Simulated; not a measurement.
AlBRu₃:
```
AlBRu3
1.0
    4.05069     0.00000     0.00000
    0.00000     4.05069     0.00000
    0.00000     0.00000     4.05069
Al Ru B
1 3 1
Direct
  0.00000   0.00000   0.00000
  0.00000   0.50000   0.50000
  0.50000   0.00000   0.50000
  0.50000   0.50000   0.00000
  0.50000   0.50000   0.50000
```

Relaxed with PBE. Special points in fractions of this cell's reciprocal vectors: Γ (0.000, 0.000, 0.000); X (0.000, 0.500, 0.000); M (0.500, 0.500, 0.000); R (0.500, 0.500, 0.500).

**Question.** List the band energies nearest the Fermi level at these points for the unnamed program at the PBE with spin–orbit coupling level (PAW).

**Answer.** In eV from the Fermi level; about four levels below and three above (degenerate sets whole), none deeper than 8.9 eV; points with the same levels are listed once.

```json
[
 {"k": "Γ", "below": "-0.31 -0.31 -0.31 -0.31", "above": "1.41 1.41 1.49 1.49"},
 {"k": "X", "below": "-0.65 -0.65 -0.42 -0.42", "above": "0.10 0.10 1.58 1.58"},
 {"k": "M", "below": "-0.63 -0.63 -0.35 -0.35", "above": "0.06 0.06 0.43 0.43"},
 {"k": "R", "below": "-0.13 -0.13 -0.13 -0.13", "above": "1.20 1.20 1.32 1.32 1.32 1.32"}
]
```

Space group Pm-3m (cubic perovskite). The start of the workflow was typed in or built on a structure type; neither database checked (COD, Materials Project) lists it. Whether it is the stable phase at ambient conditions was not checked. The cell was relaxed with PBE under the symmetry of its start; its stability against distortions is not shown here. The run is not spin-polarised.

Potentials: the earlier of the program's two PAW sets.
